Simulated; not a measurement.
The relaxed structure here is a generated cell of Si2Mo: the first start was made by a random draw of sites in a space group, and the end was not matched to a known phase here, so it may be hypothetical. Known forms of Si2Mo include space group No. 139.

One stationary structure of Si$_{2}$Mo. Space group C2/m (No. 12). Computed with r2SCAN (plane waves to 500 eV, PAW, scalar-relativistic).

```cif
data_Mo2Si4
_chemical_formula_sum 'Mo2 Si4'
_space_group_name_H-M_alt 'C2/m'
_space_group_IT_number 12
_space_group_name_Hall '-C 2y'
_cell_length_a 4.93442
_cell_length_b 4.86826
_cell_length_c 4.80566
_cell_angle_alpha 90.000
_cell_angle_beta 107.976
_cell_angle_gamma 90.000
loop_
_space_group_symop_operation_xyz
  'x, y, z'
  '-x, -y, -z'
  '-x, y, -z'
  'x, -y, z'
  'x+1/2, y+1/2, z'
  '-x+1/2, -y+1/2, -z'
  '-x+1/2, y+1/2, -z'
  'x+1/2, -y+1/2, z'
loop_
_atom_site_label
_atom_site_type_symbol
_atom_site_symmetry_multiplicity
_atom_site_Wyckoff_symbol
_atom_site_fract_x
_atom_site_fract_y
_atom_site_fract_z
_atom_site_occupancy
Mo1 Mo 2 c 0.50000 0.50000 0.50000 1
Si1 Si 2 d 0.00000 0.50000 0.50000 1
Si2 Si 2 a 0.00000 0.00000 0.00000 1
```
(The calculation used a cell of 3 atoms; values per cell refer to that cell.)

```json
{
 "volume_per_atom": "18.30 Å³",
 "density": "4.60 g/cm³",
 "band_gap": "zero (metallic)",
 "Density of states at the Fermi level": "about 0.26 states/eV/atom (0.05 eV Fermi–Dirac broadening, 14×14×10 k-mesh)",
 "shortest_distances": "Mo–Si 2.40 Å; Si–Si 2.86 Å; Mo–Mo 3.47 Å",
 "k-mesh": "14×14×10"
}
```

Band energies at high-symmetry points (eV from the Fermi level; labels of this space group; no spin-orbit coupling), from −5 eV up to 1.4 eV:

| point | energies |
|---|---|
| Γ | -3.71 -3.17 -1.14 -0.46 -0.45 0.93 1.19 |
| A | -3.51 -3.31 -1.16 -0.57 -0.50 0.99 1.35 |
| I2 | -3.90 -3.78 -3.03 -2.85 -1.66 -0.03 |
| I | -3.90 -3.78 -3.03 -2.85 -1.66 -0.03 |
| M2 | -3.82 -3.72 -3.09 -2.46 -1.79 -0.27 |
| Y | -4.02 -3.78 -1.93 -1.52 -1.41 |
| L2 | -3.61 -3.31 -0.11 |
| V2 | -3.64 -2.83 -1.74 -0.03 0.83 1.41 |

No spin polarisation in the result.

The run could not lose the symmetry of its start, so the end can be a saddle point.

All atoms sit on sites fixed by symmetry, so only the cell could relax.
